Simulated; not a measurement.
According to HSE06 in a plane-wave PAW code, CsSnBr3 in the cubic perovskite structure (Pm-3m) relaxes to a = 5.872 Å. Cs has 12 nearest neighbours from 4.15 Å (cuboctahedral); Sn has 6 nearest neighbours from 2.94 Å (octahedral).

The Kohn–Sham gap is 1.03 eV (direct). The valence maximum lies at R and the conduction minimum at R.

An equation-of-state fit gives a bulk modulus of 20.7 GPa. Bader charges are Cs +0.90, Sn +1.24, Br -0.71 e.

Symmetry was held in the HSE06 relaxation. The volume grew by 18 % from the first guess over two relaxations, PBEsol (172.2 to 190.4 Å^3) and then HSE06 (to 202.5 Å^3). The hybrid was solved on a coarse mesh, the path and, where they were found, the r²SCAN edge points; its band edges are the extreme levels among these. Scalar-relativistic: spin–orbit coupling is off unless named, which matters more the heavier the elements.

Potentials: the later of the program's two PAW sets.
